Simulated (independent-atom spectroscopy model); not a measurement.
**X-ray reflectivity of C / InP**

Model calculation of the specular X-ray reflectivity by Parratt recursion with Névot-Croce roughness and Henke factors; no beam divergence or background; θ is the grazing angle of incidence, not 2θ. Photon energy 8047.8 eV; layers from the top.

| layer | density (g/cm³) | thickness (nm) | roughness of its top (nm) |
| --- | --- | --- | --- |
| C | 2.02 | 5.61 | 0.5 |
| InP | 4.81 | substrate | 0.15 |

```
θ (°)  log₁₀ R
  0.1    -0.01
 0.15    -0.01
  0.2    -0.03
 0.25    -0.07
  0.3    -0.41
 0.35    -1.40
  0.4    -2.20
 0.45    -2.98
  0.5    -3.15
 0.55    -2.93
  0.6    -2.80
 0.65    -2.76
  0.7    -2.78
 0.75    -2.83
  0.8    -2.92
 0.85    -3.03
  0.9    -3.18
 0.95    -3.36
    1    -3.57
 1.05    -3.83
  1.1    -4.16
 1.15    -4.57
  1.2    -4.97
 1.25    -4.94
  1.3    -4.68
 1.35    -4.48
  1.4    -4.36
 1.45    -4.30
  1.5    -4.28
 1.55    -4.30
  1.6    -4.35
 1.65    -4.43
  1.7    -4.54
 1.75    -4.67
  1.8    -4.84
 1.85    -5.04
  1.9    -5.24
 1.95    -5.42
    2    -5.50
 2.05    -5.47
```

The reflectivity stays below one half from 0.3° on. Away from its ends the grid shows 3 minima deeper than 0.02 in log₁₀ R, and log₁₀ R is -5.5 at 2.05°.
